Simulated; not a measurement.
Consider the following.

MoP (WC type, space group P-6m2)

```yaml
crystal:
  lattice:
    - [3.19089, 0.00000, 0.00000]
    - [-1.59545, 2.76339, 0.00000]
    - [0.00000, 0.00000, 3.15703]
  atoms:
    - { symbol: Mo, position: [0.00000, 0.00000, 0.00000] }
    - { symbol: P, position: [0.66667, 0.33333, 0.50000] }
```

The atoms are displaced by Q × the pattern below (from a DFPT mode at Γ, largest move 1; Q in Å), at fixed cell. It is one choice among 2 degenerate patterns.

| atom | x | y | z |
|---|---|---|---|
| Mo1 | 0.000 | -0.323 | 0.000 |
| P2 | 0.000 | 1.000 | 0.000 |

Method: LDA (plane waves to 420 eV, PAW, scalar-relativistic). k mesh 17×17×15 (Γ-centred), Fermi-Dirac smearing 0.05 eV. E stands for the smeared free energy. With partly filled bands, energies and forces of such displacements shift with the k mesh and the smearing. MoP is run without spin polarisation. MoP was relaxed with its symmetry unable to fall. ΔE is measured from the undisplaced structure.

The scan covers Q from -0.180 to 0.180 Å in 13 points.

Is the energy the same for displacements of ±0.180 Å, and if not, which side lies higher?

Not even: the positive side lies higher at ±0.180 Å.

Is this a single well or a double well?

A single well with its minimum at or next to zero displacement.

Which space group does the distorted structure have?

Amm2 (No. 38), lowered from P-6m2.

What is the energy change at Q = 0.180 Å?

466 meV/cell.

What harmonic wavenumber does the curvature at Q = 0 give?

415 cm⁻¹.

(For displaced atoms, the force is minus the slope of the energy, and its curvature is a force constant, which sets phonon frequencies.)
